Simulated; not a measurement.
Consider the following.

TePb$_{2}$Se:
```xyz
4
Lattice="2.2471 1.2974 7.3322 -2.2471 1.2974 7.3322 0.0000 -2.5948 7.3322" Properties=species:S:1:pos:R:3 pbc="T T T"
Te     0.0000     0.0000    10.9983
Pb     0.0000     0.0000    16.3788
Pb     0.0000     0.0000     5.6178
Se     0.0000     0.0000     0.0000
```

This is the r²SCAN-relaxed structure.

Q: All from DFT-r²SCAN with PAW potentials, unless another level is named. Give the Bader charges.

A: Te -0.79, Pb +0.87, Se -0.95 e.

Space group R-3m. The first step of the workflow began from a Materials Project structure, measured or hypothetical; the Crystallography Open Database copy checked does not list it. With Te and Se taken as one species the cell is close to the higher symmetry Fm-3m, so it may be an ordered model of a mixed-site phase. Whether it is the stable phase at ambient conditions was not checked. Symmetry was held in the r²SCAN relaxation; of distortions, only those at the zone centre were tested. Scalar-relativistic: spin–orbit coupling is off unless named, which matters more the heavier the elements.

Potentials: the later of the program's two PAW sets.
